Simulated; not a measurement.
A starting guess for Ag:

```yaml
crystal:
  lattice:
    - [-2.54368, 2.54368, 1.38786]
    - [2.54368, -2.54368, 1.38786]
    - [2.54368, 2.54368, -1.38786]
  atoms:
    - { symbol: Ag, position: [0.00000, 0.00000, 0.00000] }
    - { symbol: Ag, position: [0.75000, 0.25000, 0.50000] }
```

### Question
What pressure does PBE in a plane-wave PAW code find here?

### Answer
9.5 GPa.

### Question
Cell and atoms are relaxed under the start's symmetry. What changes?

### Answer
The volume grows by 10.1 % and the energy changes by -58 meV/atom; space group I4_1/amd. Structure at the end of this first relaxation, on a 13×13×13 k-mesh:
```yaml
crystal:
  lattice:
    - [-2.66155, 2.66155, 1.39568]
    - [2.66155, -2.66155, 1.39568]
    - [2.66155, 2.66155, -1.39568]
  atoms:
    - { symbol: Ag, position: [0.00000, 0.00000, 0.00000] }
    - { symbol: Ag, position: [0.75000, 0.25000, 0.50000] }
```

The start of the workflow was typed in or built on a structure type; neither database checked (COD, Materials Project) lists it. It is not the phase usual at ambient conditions (space group No. 225). Symmetry was held in the PBE relaxation; whether a distortion lowers the energy is not shown. The run is not spin-polarised.

Potentials: the earlier of the program's two PAW sets.
